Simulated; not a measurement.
CrAgSe$_{2}$:
```
CrAgSe2
1.0
    1.86450     1.07647     7.03651
   -1.86450     1.07647     7.03651
    0.00000    -2.15293     7.03651
Cr Ag Se
1 1 2
Direct
  0.00007   0.00007   0.00007
  0.84901   0.84901   0.84901
  0.72913   0.72913   0.72913
  0.26600   0.26600   0.26600
```
The run is spin-polarised; directions of the spins, atom by atom: ↑ 0 0 0.

Relaxed with r²SCAN. Special points in fractions of this cell's reciprocal vectors: Γ (0.000, 0.000, 0.000); T (0.500, 0.500, 0.500); H2 (0.818, 0.182, 0.500); H0 (0.500, -0.182, 0.182); L (0.500, 0.000, 0.000); S0 (0.341, -0.341, 0.000); S2 (0.659, 0.000, 0.341); F (0.500, 0.000, 0.500).

Question: List the band energies nearest the valence-band maximum at these points for r²SCAN in a plane-wave PAW code.

Answer: In eV from the valence-band maximum; about four levels below and three above (degenerate sets whole), none deeper than 8.9 eV; points with the same levels are listed once.

```tsv
k	below	above
Γ ↑	-1.74 -0.88 0.00 0.00	1.98 2.22 2.22
T ↑	-1.81 -1.81 -1.02 -0.35 -0.35	2.41 2.41 4.13
H2 ↑	-2.00 -1.84 -1.21 -1.19	1.10 1.58 3.90
L ↑	-1.72 -1.66 -1.51 -1.46	1.20 1.81 4.38
S0 ↑	-2.02 -1.86 -1.22 -1.17	1.07 1.57 3.90
F ↑	-1.72 -1.63 -1.53 -1.47	1.90 2.28 2.77
Γ ↓	-2.43 -2.43 -0.99 -0.09 -0.09	1.69 2.01 2.01
T ↓	-2.15 -2.15 -0.44 -0.44	2.01 2.01 2.64
H2 ↓	-2.95 -2.66 -1.84 -1.57	2.29 2.54 2.73
L ↓	-2.39 -2.36 -2.01 -1.51	1.64 2.68 2.74
S0 ↓	-2.85 -2.75 -1.84 -1.60	2.30 2.53 2.72
F ↓	-2.18 -2.17 -1.76 -1.59	1.29 2.77 2.92
```

Space group R3m. The workflow started from a Materials Project entry (that database holds measured and hypothetical structures alike); the Crystallography Open Database files this formula in space group No. 160, but the cells were not matched. Whether it is the stable phase at ambient conditions was not checked. The r²SCAN relaxation kept the symmetry of its start; whether a distortion lowers the energy is not shown. Magnetic state: ferromagnetic, the only order run, not a proven ground state. Other orbital occupations within this spin state were not tried. No Hubbard U is applied. Scalar-relativistic: spin–orbit coupling is off unless named, which matters more the heavier the elements.

Potentials: the later of the program's two PAW sets.
